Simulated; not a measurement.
This cell of PbS (rock salt) is off equilibrium:

```xyz
4
Lattice="0.0000 6.0092 6.0092 3.0046 3.0046 6.0092 3.0046 3.0046 0.0000" Properties=species:S:1:pos:R:3 pbc="T T T"
Pb     0.0000    -0.0333     0.0000
Pb     3.0046     6.0425     9.0138
S      3.0046     9.0108     9.0138
S      3.0046     6.0121     6.0092
```

Calculation: PBE (plane waves to 420 eV, PAW, scalar-relativistic). k mesh 10×10×10 (Γ-centred), Fermi-Dirac smearing 0.05 eV. Stress and pressure are positive under compression. PbS was relaxed with its symmetry unable to fall. Spin-orbit coupling is left out, though Pb is heavy. The relaxation of PbS began in P3_121 and ended in this group.

What forces act on the atoms (eV/Å, Cartesian)?


```json
[
 {"atom": "Pb1", "Fx": "0.000", "Fy": "0.034", "Fz": "0.000"},
 {"atom": "Pb2", "Fx": "0.000", "Fy": "-0.034", "Fz": "0.000"},
 {"atom": "S3", "Fx": "0.000", "Fy": "0.001", "Fz": "0.000"},
 {"atom": "S4", "Fx": "0.000", "Fy": "-0.001", "Fz": "0.000"}
]
```

(A displaced cell: forces are minus the slopes of the energy, force constants its curvatures, and phonons follow from these.)
